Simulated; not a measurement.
## ZnS structure problem

The cell below is in an arbitrary setting: basis, origin, orientation and order of atoms are not standard.

```
ZnS
1.0
   -2.53897    -2.53897     0.00000
    5.07795     0.00000     0.00000
    5.07795     2.53897     2.53897
S Zn
1 1
Cartesian
  6.94052   1.10935   1.63063
  4.40154   1.10935   1.63063
```

Task: Find the space group, the conventional cell and the occupied Wyckoff positions.

Result: Cubic, point group m-3m, Pearson symbol cF8, rock salt structure; the primitive cell holds 2 atoms. Sites, in one of the equivalent choices of origin:

Space group Fm-3m (No. 225); a = b = c = 5.078 Å, α = β = γ = 90.00°

| atom | site | symmetry | x | y | z |
|---|---|---|---|---|---|
| S | 4a | m-3m | 0.0000 | 0.0000 | 0.0000 |
| Zn | 4b | m-3m | 0.5000 | 0.5000 | 0.5000 |

The structure was relaxed: HSE06, not spin-polarised, no dispersion term. The cell is a decorated prototype, which may or may not be a known phase. Analysis: spglib and pymatgen, 0.01 Å.
